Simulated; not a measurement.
Fe₂Si:
```xyz
3
Lattice="-1.5113 1.5113 3.7984 1.5113 -1.5113 3.7984 1.5113 1.5113 -3.7984" Properties=species:S:1:pos:R:3 pbc="T T T"
Fe     0.0000     0.0000     2.5415
Fe     0.0000     0.0000     5.0552
Si     0.0000     0.0000     0.0000
```
The run started spin-polarised and ended ferromagnetic.

Relaxed with r²SCAN.

Which orbitals make up the states near the Fermi level in r²SCAN in a plane-wave PAW code?

Within 0.5 eV of the Fermi level: Fe 3d 74 %, Si 3p 12 %, outside the projected shells 7 %. Projections are on Löwdin-orthogonalised atomic valence shells; empty p or d shells of many metals are not among them.

Tabulate the density of states.

States/eV per cell of 3 atoms, in 0.25 eV bins, energy from the Fermi level.

```csv
E (eV),total,Fe 3d,Si 3p,Fe 4s
-7.85,0.25,0.05,0.07,0.05
-7.60,0.45,0.09,0.20,0.10
-7.35,0.60,0.12,0.31,0.13
-7.10,0.72,0.16,0.35,0.15
-6.85,0.90,0.25,0.42,0.16
-6.60,1.03,0.33,0.46,0.16
-6.35,1.19,0.47,0.50,0.14
-6.10,1.04,0.42,0.42,0.12
-5.85,1.12,0.48,0.45,0.12
-5.60,2.01,1.12,0.65,0.16
-5.35,2.25,1.42,0.60,0.16
-5.10,1.62,0.98,0.46,0.11
-4.85,1.93,1.29,0.46,0.12
-4.60,3.14,2.35,0.55,0.16
-4.35,3.86,3.09,0.53,0.15
-4.10,3.24,2.49,0.57,0.10
-3.85,3.02,2.34,0.52,0.07
-3.60,3.19,2.67,0.35,0.05
-3.35,2.40,2.01,0.26,0.06
-3.10,3.42,3.09,0.19,0.07
-2.85,2.53,2.24,0.15,0.08
-2.60,4.49,4.00,0.20,0.16
-2.35,4.92,4.33,0.25,0.17
-2.10,4.16,3.55,0.21,0.09
-1.85,5.62,4.98,0.35,0.10
-1.60,2.61,2.25,0.20,0.07
-1.35,3.15,2.61,0.22,0.11
-1.10,1.97,1.55,0.20,0.07
-0.85,1.32,0.98,0.18,0.05
-0.60,1.15,0.79,0.19,0.05
-0.35,1.14,0.75,0.19,0.05
-0.10,1.77,1.28,0.26,0.06
0.15,2.19,1.70,0.24,0.05
0.40,2.20,1.72,0.21,0.05
0.65,1.50,1.12,0.18,0.03
0.90,1.39,1.05,0.14,0.05
1.15,2.30,1.88,0.17,0.08
1.40,2.57,2.15,0.19,0.05
1.65,4.27,3.63,0.29,0.07
1.90,4.74,3.90,0.41,0.12
2.15,1.67,1.16,0.28,0.06
2.40,0.95,0.50,0.27,0.05
2.65,0.80,0.35,0.26,0.05
2.90,0.89,0.34,0.29,0.08
3.15,0.96,0.33,0.30,0.09
3.40,1.17,0.34,0.32,0.20
3.65,1.04,0.28,0.33,0.15
3.90,1.03,0.26,0.36,0.16
4.15,1.04,0.25,0.39,0.17
4.40,1.02,0.21,0.37,0.19
4.65,0.99,0.19,0.36,0.18
```

Space group I4/mmm (MoSi2 or CaC2 type). The workflow started from a Materials Project entry (that database holds measured and hypothetical structures alike); the Crystallography Open Database copy checked does not list it. Whether it is the stable phase at ambient conditions was not checked. The r²SCAN relaxation kept the symmetry of its start; its stability against distortions is not shown here. Spin order of the final state: ferromagnetic, the only order run, not a proven ground state. Other orbital occupations within this spin state were not tried. For itinerant 3d metals, meta-GGAs of the SCAN family and hybrids are commonly reported to give too large moments.

Potentials: the later of the program's two PAW sets.
